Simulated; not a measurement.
Data:

ZrN:
```cif
data_N4Zr4
_chemical_formula_sum 'Zr4 N4'
_space_group_name_H-M_alt 'Fm-3m'
_space_group_IT_number 225
_space_group_name_Hall '-F 4 2 3'
_cell_length_a 4.58635
_cell_length_b 4.58635
_cell_length_c 4.58635
_cell_angle_alpha 90.000
_cell_angle_beta 90.000
_cell_angle_gamma 90.000
loop_
_atom_site_label
_atom_site_type_symbol
_atom_site_symmetry_multiplicity
_atom_site_Wyckoff_symbol
_atom_site_fract_x
_atom_site_fract_y
_atom_site_fract_z
_atom_site_occupancy
Zr1 Zr 4 b 0.50000 0.50000 0.50000 1
N1 N 4 a 0.00000 0.00000 0.00000 1
```
(The calculation used a cell of 2 atoms; values per cell refer to that cell.)

This is the r²SCAN-relaxed structure.

Task: All from plane-wave PAW r²SCAN, unless another level is named. Estimate the electronic character.

Result: metallic (no gap).

Task: Give the density of states at the Fermi level.

Result: 0.33 states/eV per atom (mean over ±0.08 eV).

Task: Predict the formation energy from the elements (no fitted shifts).

Result: -1.93 eV/atom.

Symmetry was held in the r²SCAN relaxation. The run is not spin-polarised. With an odd number of electrons in the cell and no spin polarisation, the count alone makes it a metal. The references are the lowest solids computed at this level, not always the standard phases (solids in place of the gases). Spin–orbit coupling is left out wherever it is not named.

Potentials: the earlier of the program's two PAW sets.
